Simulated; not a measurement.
According to plane-wave PAW PBE, Li3In2 in the trigonal phase (R-3m; Li on 6c, Li on 3a, In on 6c) relaxes to a = 4.771 Å, c = 14.660 Å. Against the elements it lies at -0.31 eV/atom, with no fitted shifts.

Electronic character: metallic (no gap).

The first step of the workflow began from a Materials Project structure, measured or hypothetical; the Crystallography Open Database files this formula in space group No. 166, but the cells were not matched. Its standing as an ambient phase is unchecked. Symmetry was held in the PBE relaxation; whether a distortion lowers the energy is not shown. Axis ratios of metals converge slowly with the k-mesh, so a and c are less sure than the volume. The references are the lowest solids computed at this level, not always the standard phases. Spin–orbit coupling is left out wherever it is not named.

Potentials: the later of the program's two PAW sets.
